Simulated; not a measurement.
A run. Input:

Input:
```yaml
crystal:
  lattice:
    - [0.0, 3.7031654075, 3.7031654075]
    - [3.7031654075, 0.0, 3.7031654075]
    - [3.7031654075, 3.7031654075, 0.0]
  atoms:
    - { symbol: K, position: [0.75, 0.75, 0.75] }
    - { symbol: K, position: [0.25, 0.25, 0.25] }
    - { symbol: S, position: [0.0, 0.0, 0.0] }
kpoints:
  mp_grid: { grid: [6, 6, 6] }
hamiltonian:
  xc: r2scan
  pseudopotentials: { kind: paw }
scf:
  occupations: { method: fixed }
output:
  optics: { e_range: [0.0, 15.0], de: 0.05, sigma: 0.1, bands: { spectra_wanted_up_to: 12 eV } }
```

Output (shortened):

```
output.optics: the spectra are integrated over the Brillouin zone by k·p interpolation around the k-points, where levels, occupations, output.optics.sigma and …
Pseudopotential: K, paw, valence charge 9
Pseudopotential: S, paw, valence charge 6
Functional definition: r2SCAN
Crystal: 3 atoms, lattice volume = 101.566 Å³
Basis set: ecut = 500 eV, 2637 PW (Γ), exchange–correlation on 160×160×160 points (64 copies of the dense FFT grid, shifted against one another)
Bands: 16, of which v1, the nominal top of the filled ones, is band 12 counted from 1 (11 counted from 0)
Symmetry: 48 space group operations
Space group: Fm-3m (ITA 225), of the structure as read, at distance tolerance 4.7e-5 Å
k-points: 16 of 216
SCF iter   1: F=—  HF=-3994.538782 eV  |F-HF|=—  |Δ(HF+E_count)|=         —  Δρ=3.67e-3  dr2=1.05e-2  dr2_τ=3.91e-3  ethr=1.77e-3  ⟨swp⟩=4.8  Hψ=1235  notcnv=0  defer=18
preconditioner: auto → none
SCF iter   2: F=—  HF=-3994.564642 eV  |F-HF|=—  |Δ(HF+E_count)|=   2.59e-2  Δρ=1.72e-3  dr2=1.53e-3  dr2_τ=1.48e-4  ethr=4.39e-5  ⟨swp⟩=3.0  Hψ=618  notcnv=0  defer=29
SCF iter   3: F=—  HF=-3994.564922 eV  |F-HF|=—  |Δ(HF+E_count)|=   2.80e-4  Δρ=5.78e-4  dr2=3.05e-4  dr2_τ=3.49e-5  ethr=6.39e-6  ⟨swp⟩=2.0  Hψ=355  notcnv=0  defer=29
SCF iter   4: F=—  HF=-3994.564929 eV  |F-HF|=—  |Δ(HF+E_count)|=   7.65e-6  Δρ=1.15e-4  dr2=8.42e-6  dr2_τ=2.55e-6  ethr=1.27e-6  ⟨swp⟩=2.0  Hψ=327  notcnv=0  defer=28
SCF iter   5: F=—  HF=-3994.564930 eV  |F-HF|=—  |Δ(HF+E_count)|=   1.04e-6  Δρ=1.85e-5  dr2=2.02e-7  dr2_τ=2.60e-8  ethr=3.51e-8  ⟨swp⟩=3.0  Hψ=448  notcnv=0  defer=3
SCF iter   6: F=—  HF=-3994.564933 eV  |F-HF|=—  |Δ(HF+E_count)|=   2.35e-6  Δρ=3.09e-6  dr2=1.20e-8  dr2_τ=5.71e-10  ethr=8.42e-10  ⟨swp⟩=2.0  Hψ=416  notcnv=0
SCF iter   7: F=—  HF=-3994.564933 eV  |F-HF|=—  |Δ(HF+E_count)|=   1.70e-9  Δρ=3.08e-7  dr2=4.26e-11  dr2_τ=4.17e-12  ethr=5.00e-11  ⟨swp⟩=2.0  Hψ=320  notcnv=0
SCF iter   8: F=-3994.564933 eV  HF=-3994.564933 eV  |F-HF|=3.18e-12  |Δ(HF+E_count)|=  9.32e-11  Δρ=4.63e-8  dr2=2.28e-12  dr2_τ=1.84e-13  ethr=1.00e-12  ⟨swp⟩=5.2  Hψ=1042  notcnv=0
SCF 1 converged in 8 iterations: F = -3994.564933 eV  dr2 = 2.28e-12
NSCF: frozen V_eff on 16 k-points
Optics k sum: 0 of 16 k-points
Optics k sum: 1 of 16 k-points
Optics k sum: 2 of 16 k-points
Optics k sum: 3 of 16 k-points
Optics k sum: 4 of 16 k-points
Optics k sum: 5 of 16 k-points
Optics k sum: 6 of 16 k-points
Optics k sum: 7 of 16 k-points
Optics k sum: 8 of 16 k-points
Optics k sum: 9 of 16 k-points
Optics k sum: 10 of 16 k-points
Optics k sum: 11 of 16 k-points
Optics k sum: 12 of 16 k-points
Optics k sum: 13 of 16 k-points
Optics k sum: 14 of 16 k-points
Optics k sum: 15 of 16 k-points
Optics k sum: 16 of 16 k-points
Optics k sum: 0 of 16 k-points
Optics k sum: 1 of 16 k-points
Optics k sum: 2 of 16 k-points
Optics k sum: 3 of 16 k-points
Optics k sum: 4 of 16 k-points
Optics k sum: 5 of 16 k-points
Optics k sum: 6 of 16 k-points
Optics k sum: 7 of 16 k-points
Optics k sum: 8 of 16 k-points
Optics k sum: 9 of 16 k-points
Optics k sum: 10 of 16 k-points
Optics k sum: 11 of 16 k-points
Optics k sum: 12 of 16 k-points
Optics k sum: 13 of 16 k-points
Optics k sum: 14 of 16 k-points
Optics k sum: 15 of 16 k-points
Optics k sum: 16 of 16 k-points
NSCF: frozen V_eff on 1 k-points
NSCF: frozen V_eff on 1 k-points
output.optics: what the bands over the 35 summed would add to eps1, eps2 and the energy-loss function is held between a lower and an upper bound (9 Lanczos …
SCF converged after 8 iterations
Free energy (F): -3994.564933 eV
Harris-Foulkes:  -3994.564933 eV  (|F-HF|=3.18e-12)
Internal energy: -3994.564933 eV  (E = F + TS)
E sigma→0 (E₀):  -3994.564933 eV
Fermi energy:    2.352660 eV
--- Per-component energies (eV) ---
  E_band       = -243.530487
  E_kinetic    = 615.532336
  E_local      = -1373.772722  (includes V_loc(G=0)·N_el)
  E_nonlocal   = 53.303913
  E_hartree    = 479.256129
  E_xc         = -360.616120
  E_vxc        = -468.561675  (∫ρ·V_xc dr)
  E_paw        = -2185.272769  (= ΣΔE_a)
  E_vpaw       = -55.428188  (= ΣTr[D̂ρ^β])
  E_aug_tail   = -0.000003  (compensation charges beyond the density's cutoff)
  E_vtau       = 26.883583  (kinetic-family band-sum trace: ∫τ·v_τ [+ j·A + Jᵃ·Aᵃ] dr)
  E_ewald      = -1222.493559
  E_core_change = -0.502137  (= ΣΔE_core)
  E_smearing   =  0.000000  (= −TS)
  E_closure    = 0.000000  (closes the sum)
  Σ components = -3994.564933   (vs F -3994.564933, Δ=0.00e0)
  [band-id]    e_kinetic+e_local+e_nonlocal+2·e_hartree+e_vxc+e_vpaw+e_augmentation_tail+e_vtau = -243.530499   (vs E_band -243.530487, Δ=-1.21e-5)
--- Band table (eV; the first three rows and the last of 16) ---
  k-point 0: bands = ["-28.0359", "-27.9554", "-10.8561", "-10.8561", "-10.8561", "-10.6221", "-10.6221", "-10.6221", "-7.6917", "2.1551", "2.1551", "2.1551", "5.1054", "8.3035", "8.3035", "10.3441"]
  k-point 1: bands = ["-28.0303", "-27.9605", "-10.8509", "-10.8425", "-10.8425", "-10.6666", "-10.6398", "-10.6398", "-7.6361", "1.9948", "2.1876", "2.1876", "5.6380", "8.3326", "8.3326", "9.7523"]
  k-point 2: bands = ["-28.0150", "-27.9747", "-10.8486", "-10.8040", "-10.8040", "-10.7420", "-10.6866", "-10.6866", "-7.5319", "1.8051", "2.2530", "2.2530", "6.6384", "8.4753", "8.4753", "8.7594"]
  k-point 15: bands = ["-28.0008", "-27.9875", "-11.0534", "-10.9373", "-10.8376", "-10.6712", "-10.5777", "-10.5621", "-7.4336", "1.8133", "2.1690", "2.3403", "6.2208", "8.4456", "9.0202", "9.7203"]
```

Cost: very roughly 40 core-seconds on shared cores.

The cell was relaxed with r²SCAN under the symmetry of its start; of distortions, only those at the zone centre were tested.

Potentials: the later of the program's two PAW sets.

The program is a plane-wave DFT code.
